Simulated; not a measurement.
**Formation energy of ThPb₂ in the AlB2-type structure**

Computed with an electronic-structure code (plane waves, PAW, 420 eV cutoff): PBEsol, scalar-relativistic, no spin polarisation, Γ-centred 8×8×10 mesh, 0.05 eV Gaussian smearing; PAW files: the program's generated set soft_2.

The cell came from substitution into a structure type; no database entry of this phase was matched, which doesn't show that none exists.

Symmetry: P6/mmm, No. 191, hexagonal system. The conventional cell has a = 5.463 Å, b = 5.463 Å, c = 3.387 Å, α = 90.00°, β = 90.00°, γ = 120.00°. Th (site symmetry 6/mmm) is surrounded by 2 Th at 3.39 Å and 12 Pb at 3.58 Å. Pb (site symmetry -6m2) is surrounded by 5 Pb at 3.15 to 3.39 Å and 6 Th at 3.58 Å. (Neighbours are counted to 15 % beyond the shortest distance.)

The elements were computed in their standard states with the same datasets, cutoff and functional (metals past bismuth relaxed, though not below 94.5 % of their measured volumes, the rest of the way estimated from pressure and bulk modulus). Total energies depend on the potentials used, so only differences within one code and one set of settings carry meaning.

Energy of the relaxed cell (3 atoms, smearing extrapolated to zero): -36566.315 eV. Elements, in eV/atom: Th -13056.138, Pb -11754.948.

What is the formation energy?

[-36566.315 − (1 × -13056.138 + 2 × -11754.948)] / 3 = -0.09 eV/atom, or -9 kJ per mole of atoms.

The value is for 0 K, without zero-point energy. A negative value shows stability against the elements alone, not against other compounds or structures.

No spin–orbit coupling, a notable omission for heavy elements.

Wall time of the runs with 3 atoms in the input, where recorded: PBEsol fixed-volume relaxation (4 runs), 5 to 7.3 s each; PBEsol single point, 10 s. They ran on 4 threads (processor not recorded). The times give a sense of scale, and aren't a controlled comparison. The program was a development build.
